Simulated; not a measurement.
GeO2:
Space group P3₁21 (No. 152); a = b = 4.8903 Å, c = 5.6141 Å, α = β = 90.00°, γ = 120.00°

| atom | site | symmetry | x | y | z |
|---|---|---|---|---|---|
| Ge | 3a | .2. | 0.5541 | 0.5541 | 0.0000 |
| O | 6c | 1 | 0.3914 | 0.3112 | 0.2486 |

Relaxed at zero pressure with LDA in a plane-wave PAW code.

Question: The volume is lowered by 6 % and shape and atoms relax at that volume. What pressure results, and how do the axes share the change?

Answer: 2.7 GPa; a -2.6 %, b -2.6 %, c -0.9 %; the energy rises by 6 meV/atom.

Question: The gap sampled on the k-mesh is 3.50 eV before. And after?

Answer: 3.52 eV.

Question: Give the new structure.

Answer: 
Space group P3₁21 (No. 152); a = 4.7630 Å, b = 4.7630 Å, c = 5.5630 Å, α = 90.00°, β = 90.00°, γ = 120.00°

```csv
atom,site,symmetry,x,y,z
Ge,3a,.2.,0.5618,0.5618,0.0000
O,6c,1,0.3822,0.3203,0.2525
```

The phase is kept; no other phase was compared at this pressure.

Space group P3_121. The cell was relaxed with LDA under the symmetry of its start; phonons on a q-mesh show no instability at zero pressure, and none were computed for the compressed cell. Scalar-relativistic: spin–orbit coupling is off unless named, which matters more the heavier the elements.

Potentials: the later of the program's two PAW sets.
